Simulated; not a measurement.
**How the vibrations of Li$_{2}$Pt change with volume**

These are results of DFT LDA, scalar-relativistic, plane waves, PAW, not measurements. Settings: 420 eV plane-wave cutoff, Γ-centred 12×12×16 mesh, Fermi-Dirac smearing of 0.15 eV. No spin polarisation. Phonons by linear response, acoustic sum rule imposed.

Relaxed structure:
```
Li Pt
1.0
     4.09283    0.00000    0.00000
    -2.04642    3.54450    0.00000
     0.00000    0.00000    2.61361
Li Pt
2 1
Direct
  0.33333 0.66667 0.50000
  0.66667 0.33333 0.50000
  0.00000 0.00000 0.00000
```

In a metal, frequencies depend on the k mesh and the smearing, soft modes most. Spin–orbit coupling is left out, which can shift energies with elements as heavy as these.

Cells at 0.98 and 1.02 times the equilibrium volume were relaxed in shape and atoms as far as symmetry leaves them free; γ = −d ln ν / d ln V, modes matched by rank.

Q: Give the optical frequencies at Γ (cm⁻¹) at the three volumes and the mode Grüneisen parameters.

A:
```tsv
0.98 V	V	1.02 V	γ	degeneracy
28i	43i	53i	–	1
224	215	207	2.06	1
287	273	260	2.44	2
525	512	500	1.23	2
```

i marks imaginary modes: the cell is unstable against these displacements at all three volumes, and γ isn't given for them.

Q: What pressures hold the two strained cells, and what bulk modulus follows?

A: 1.55 GPa at 0.98 V and -1.40 GPa at 1.02 V, so B = −dP/d ln V ≈ 74 GPa.

Wall time of the runs, where recorded: LDA fixed-volume relaxation (2 runs, 3 atoms), 23 to 24 s each; LDA cell relaxation (3 atoms), 29 s; LDA phonon run (3 runs), 1.7 to 1.8 min each. They ran on one thread of Arm Neoverse V1. Each time covers all that its run computed. The hosts were shared, so the times are rough. The program was a development build.
